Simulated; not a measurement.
A starting guess for V:

```
CELL_PARAMETERS angstrom
     -1.51000     1.51000     1.51000
      1.51000    -1.51000     1.51000
      1.51000     1.51000    -1.51000
ATOMIC_POSITIONS crystal
  V  0.00000 0.00000 0.00000
```
Starting moments (μB, in the order of the atoms V): 2.0.

**Question.** What pressure does LDA (plane waves, PAW) find here?

**Answer.** -16.8 GPa.

**Question.** Cell and atoms are relaxed under the start's symmetry. What changes?

**Answer.** The volume shrinks by 9.0 % and the energy changes by -70 meV/atom; space group Im-3m. Structure at the end of this first relaxation, on a 15×15×15 k-mesh:
```
CELL_PARAMETERS angstrom
     -1.46307     1.46307     1.46307
      1.46307    -1.46307     1.46307
      1.46307     1.46307    -1.46307
ATOMIC_POSITIONS crystal
  V  0.00000 0.00000 0.00000
```

The cell was relaxed with LDA under the symmetry of its start. The workflow began spin-polarised and lost its moments.

Potentials: the later of the program's two PAW sets.
